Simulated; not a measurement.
Values for one crystal, relaxed and computed with PBE in a plane-wave PAW code; other levels are named.

| Quantity | Value |
|---|---|
| Volume per atom | 10.61 Å³ |
| Band gap | 1.76 eV (indirect) |
| Smallest direct gap on the standard path | 1.97 eV |
| Formation energy from the elements (no fitted shifts) | -1.75 eV/atom |
| Conduction-band minimum | at Y2 (k = 0.500, 0.000, 0.000) |
| Valence-band maximum | at Γ |
| Hole effective mass | 0.39, 0.83, 5.8 mₑ (principal values) |

Which compound is it?
A. SiN2, Pa-3 (Si on 4a, N on 8c)
B. TaNO, P2_1 (Pearson symbol mP12)
C. LiNbO3, R3c (Li on 6a, Nb on 6a, O on 18b)
D. ZrO2, P2_1/c (Zr on 4e, O on 4e, O on 4e)

B, TaNO, P2_1 (Pearson symbol mP12)

The start of the workflow was typed in or built on a structure type; neither database checked (COD, Materials Project) lists it. COD files the formula under space group No. 12, 14, 191, so this cell is another polymorph or a model. Its standing as an ambient phase is unchecked. The PBE relaxation kept the symmetry of its start; its stability against distortions is not shown here. No spin polarisation was allowed. The references are the lowest solids computed at this level, not always the standard phases (solids in place of the gases). Scalar-relativistic: spin–orbit coupling is off unless named, which matters more the heavier the elements.

Potentials: the earlier of the program's two PAW sets.
